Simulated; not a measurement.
Starting cell, HgS (cinnabar type, space group P3_221):

```
CELL_PARAMETERS angstrom
      4.46492     0.00000     0.00000
     -2.23246     3.86673     0.00000
      0.00000     0.00000     9.75823
ATOMIC_POSITIONS crystal
  Hg 0.76921 0.00000 0.66667
  Hg 0.00000 0.76921 0.33333
  Hg 0.23079 0.23079 0.00000
  S  0.44688 0.00000 0.16667
  S  0.00000 0.44688 0.83333
  S  0.55312 0.55312 0.50000
```

In this cell atom 3 (Hg, nearest neighbour S at 2.373 Å; its periodic images, 4.5 Å or more away, move with it) is moved by s along Cartesian [110], unit vector (0.707, 0.707, 0.000); all other atoms and the cell stay fixed.

The numbers are results of PBE (plane waves to 420 eV, PAW, scalar-relativistic), not measurements. k mesh 7×7×3 (Γ-centred), Fermi-Dirac smearing 0.05 eV. E stands for the smeared free energy. HgS was relaxed with its symmetry unable to fall. Spin-orbit coupling is left out, though Hg is heavy. The relaxed volume of HgS is well above the measured one; the method has no dispersion term. The zero of ΔE is the undisplaced structure.

```json
[
 {"s (Å)": "-0.470", "ΔE (meV/cell)": "229.3"},
 {"s (Å)": "-0.376", "ΔE (meV/cell)": "151.4"},
 {"s (Å)": "-0.282", "ΔE (meV/cell)": "87.1"},
 {"s (Å)": "-0.188", "ΔE (meV/cell)": "39.2"},
 {"s (Å)": "-0.094", "ΔE (meV/cell)": "9.8"},
 {"s (Å)": "0.000", "ΔE (meV/cell)": "0.0"},
 {"s (Å)": "0.094", "ΔE (meV/cell)": "9.6"},
 {"s (Å)": "0.188", "ΔE (meV/cell)": "37.3"},
 {"s (Å)": "0.282", "ΔE (meV/cell)": "withheld"},
 {"s (Å)": "0.376", "ΔE (meV/cell)": "136.3"},
 {"s (Å)": "0.470", "ΔE (meV/cell)": "200.6"}
]
```

Fit a polynomial form (powers 2, 3, 4) to the given rows and predict ΔE at s = 0.282.

Least squares on the 10 given rows: ΔE = (1100)·s² + (-139.2)·s³ + (-574.1)·s⁴, in meV/cell with s in Å; root-mean-square residual 0.13 meV/cell. At 0.282 the fit gives 80.7 meV/cell; the calculation gives 80.6 meV/cell, so the interpolation is off by 0.1 (+0.1 %). The quadratic term alone would give 87.5 meV/cell.

(For displaced atoms, the force is minus the slope of the energy, and its curvature is a force constant, which sets phonon frequencies.)
